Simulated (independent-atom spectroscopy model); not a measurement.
Simulated: specular X-ray reflectivity by Parratt recursion with Névot-Croce roughness and Henke factors; no beam divergence or background; θ is the grazing angle of incidence, not 2θ. Photon energy 8047.8 eV (λ = 1.5406 Å).

Q: A film of TaN lies on SiC (density 3.21 g/cm³, roughness 0.46 nm). What thickness, density and surface roughness give this curve?

```tsv
θ (°)	log₁₀ R
0.07	-0.01
0.09	-0.01
0.11	-0.02
0.13	-0.02
0.15	-0.02
0.17	-0.03
0.19	-0.03
0.21	-0.03
0.23	-0.04
0.25	-0.04
0.27	-0.05
0.29	-0.05
0.31	-0.06
0.33	-0.07
0.35	-0.07
0.37	-0.08
0.39	-0.10
0.41	-0.12
0.43	-0.14
0.45	-0.19
0.47	-0.32
0.49	-0.52
0.51	-0.78
0.53	-0.84
0.55	-1.06
0.57	-1.26
0.59	-1.14
0.61	-1.42
0.63	-1.66
0.65	-1.41
0.67	-1.53
0.69	-2.02
0.71	-1.85
0.73	-1.66
0.75	-1.89
0.77	-2.43
0.79	-2.11
0.81	-1.90
0.83	-2.11
0.85	-2.72
0.87	-2.46
0.89	-2.15
0.91	-2.25
0.93	-2.80
0.95	-2.96
0.97	-2.44
0.99	-2.38
1.01	-2.74
1.03	-3.49
1.05	-2.87
```

A: The curve was made with thickness 43.4 nm, density 13.88 g/cm³ and roughness 0.68 nm. In a fit the fringe spacing fixes the thickness, the fringe contrast, and the critical angle where the film's is the higher one, the density, and the decay at high angle the roughness. Three successive clear minima on this grid, from 0.85° to 1.03°, give λ/(2Δsin θ) ≈ 49 nm without a refraction correction.
